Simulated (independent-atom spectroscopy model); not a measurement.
## X-ray reflectivity of InSb / MgO

Model calculation of the specular X-ray reflectivity by Parratt recursion with Névot-Croce roughness and Henke factors; no beam divergence or background; θ is the grazing angle of incidence, not 2θ. Photon energy 8047.8 eV; layers from the top.

| layer | density (g/cm³) | thickness (nm) | roughness of its top (nm) |
| --- | --- | --- | --- |
| InSb | 5.43 | 2.07 | 0.69 |
| MgO | 3.58 | substrate | 0.69 |

(θ (°), log₁₀ R): (0.100, -0.02), (0.150, -0.04), (0.200, -0.05), (0.250, -0.08), (0.300, -0.79), (0.350, -1.29), (0.400, -1.61), (0.450, -1.85), (0.500, -2.06), (0.550, -2.24), (0.600, -2.40), (0.650, -2.54), (0.700, -2.68), (0.750, -2.81), (0.800, -2.94), (0.850, -3.06), (0.900, -3.18), (0.950, -3.30), (1.000, -3.42), (1.050, -3.54), (1.100, -3.66), (1.150, -3.78), (1.200, -3.91), (1.250, -4.03), (1.300, -4.16), (1.350, -4.29), (1.400, -4.42), (1.450, -4.56), (1.500, -4.70), (1.550, -4.84), (1.600, -4.98), (1.650, -5.13), (1.700, -5.28), (1.750, -5.43), (1.800, -5.59), (1.850, -5.75), (1.900, -5.90), (1.950, -6.06), (2.000, -6.22), (2.050, -6.38), (2.100, -6.54), (2.150, -6.69), (2.200, -6.83), (2.250, -6.97), (2.300, -7.10), (2.350, -7.23), (2.400, -7.34), (2.450, -7.46), (2.500, -7.57), (2.550, -7.68)

The reflectivity stays below one half from 0.3° on. Away from its ends the grid shows no minima deeper than 0.02 in log₁₀ R, and log₁₀ R is -7.7 at 2.55°.
